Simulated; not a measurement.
Simulated powder pattern, Cu Kα, λ = 1.54184 Å (kinematic, ideal powder, no thermal factors, no anomalous dispersion; the 30 strongest lines at most, above 1 %, up to 2θ = 90°):

```json
[
 {"2θ (°)": "25.93", "d (Å)": "3.436", "I/Imax (%)": "97"},
 {"2θ (°)": "30.03", "d (Å)": "2.975", "I/Imax (%)": "100"},
 {"2θ (°)": "42.99", "d (Å)": "2.104", "I/Imax (%)": "76"},
 {"2θ (°)": "50.89", "d (Å)": "1.794", "I/Imax (%)": "51"},
 {"2θ (°)": "53.33", "d (Å)": "1.718", "I/Imax (%)": "27"},
 {"2θ (°)": "62.42", "d (Å)": "1.488", "I/Imax (%)": "13"},
 {"2θ (°)": "68.76", "d (Å)": "1.365", "I/Imax (%)": "21"},
 {"2θ (°)": "70.81", "d (Å)": "1.331", "I/Imax (%)": "35"},
 {"2θ (°)": "78.79", "d (Å)": "1.215", "I/Imax (%)": "27"},
 {"2θ (°)": "84.62", "d (Å)": "1.145", "I/Imax (%)": "17"}
]
```

The pattern belongs to a structure relaxed with DFT-r²SCAN+D4 with PAW potentials.

The compound is PbS.

Problem. Give the crystal system and the lattice parameters.

Solution. cubic, Fm-3m; a = 5.951 Å.

The cell was relaxed with r²SCAN+D4 under the symmetry of its start. Scalar-relativistic: spin–orbit coupling is off unless named, which matters more the heavier the elements.

Potentials: the later of the program's two PAW sets.
